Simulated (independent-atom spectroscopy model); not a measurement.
Simulated: specular X-ray reflectivity by Parratt recursion with Névot-Croce roughness and Henke factors; no beam divergence or background; θ is the grazing angle of incidence, not 2θ. Photon energy 6930.3 eV (λ = 1.7890 Å).

Task: A film of MgO lies on Al₂O₃ (density 3.95 g/cm³, roughness 0.73 nm). What thickness, density and surface roughness give this curve?

(θ (°), log₁₀ R): (0.070, 0.00), (0.090, 0.00), (0.110, 0.00), (0.130, -0.01), (0.150, -0.01), (0.170, -0.01), (0.190, -0.01), (0.210, -0.01), (0.230, -0.01), (0.250, -0.02), (0.270, -0.02), (0.290, -0.03), (0.310, -0.07), (0.330, -0.22), (0.350, -1.17), (0.370, -0.91), (0.390, -1.10), (0.410, -1.52), (0.430, -1.44), (0.450, -1.44), (0.470, -1.70), (0.490, -1.92), (0.510, -1.83), (0.530, -1.83), (0.550, -2.01), (0.570, -2.23), (0.590, -2.21), (0.610, -2.15), (0.630, -2.23), (0.650, -2.43), (0.670, -2.55), (0.690, -2.48), (0.710, -2.45), (0.730, -2.56), (0.750, -2.74), (0.770, -2.80), (0.790, -2.72), (0.810, -2.71), (0.830, -2.83), (0.850, -2.99)

Result: The curve was made with thickness 48.1 nm, density 3.44 g/cm³ and roughness 0.24 nm. In a fit the fringe spacing fixes the thickness, the fringe contrast the density (the film is lighter than the substrate, whose critical angle can dominate), and the decay at high angle the roughness. Three successive clear minima on this grid, from 0.57° to 0.77°, give λ/(2Δsin θ) ≈ 51 nm without a refraction correction.
